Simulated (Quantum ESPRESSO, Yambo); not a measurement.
G0W0 results for WTe2 monolayer at -1.5 % biaxial strain

```xyz
3
Lattice="3.4437 0.0000 0.0000 -1.7219 2.9824 0.0000 0.0000 0.0000 16.6000" Properties=species:S:1:pos:R:3 pbc="T T T"
Te     0.0000     0.0000     1.8311
Te     0.0000     0.0000    -1.8311
W      1.7219     0.9941     0.0000
```

The PBEsol cell relaxed from Materials Project entry mp-1019322 was given a biaxial strain of -1.5 % in the plane, and the atoms were relaxed again, with the Coulomb interaction truncated along z.

Starting point: PBE (stringent potentials; Quantum ESPRESSO, PseudoDojo norm-conserving, 107 Ry, without SOC). G0W0 in Yambo: 6×6×1 Γ-centred k mesh, bands 10 to 136 and a 8 Ry block in the screening, 136 bands in G with the Bruneval-Gonze terminator, plasmon pole fitted at 27.2 eV, slab-truncated Coulomb interaction, stochastic integration of W near q = 0.

```
Quantity                                                                                           Result
------------------------------------------------------------------------------------------------  -------
PBE gap along the band path                                                                       1.24 eV
PBE gap between the mesh's edge points (K → (0.167, 0.167))                                       1.30 eV
G0W0 gap between the same points                                                                  1.83 eV
PBE smallest direct gap on the mesh (at K)                                                        1.40 eV
G0W0 direct gap at that point                                                                     2.07 eV
estimate of the fundamental G0W0 gap (path gap plus the correction; the mesh misses a band edge)  1.77 eV
```

```
k point         band  E PBE (eV)  E QP (eV)  shift (eV)     Z
--------------  ----  ----------  ---------  ----------  ----
Γ                 VB       -0.73      -0.71        0.02  0.74
Γ                 CB        3.43       3.96        0.53  0.75
(0.167, 0.167)    VB       -0.56      -0.62       -0.06  0.74
(0.167, 0.167)    CB        1.30       1.79        0.49  0.74
K                 VB        0.00      -0.04       -0.04  0.74
K                 CB        1.40       2.03        0.63  0.73
```

Energies count from the PBE valence-band maximum.

Convergence of the G0W0 settings was not tested.

Spin-orbit coupling is left out, which matters for elements this heavy: edges can move by tenths of an eV.

This is a model layer cut from the bulk structure; whether it is stable on its own was not checked.
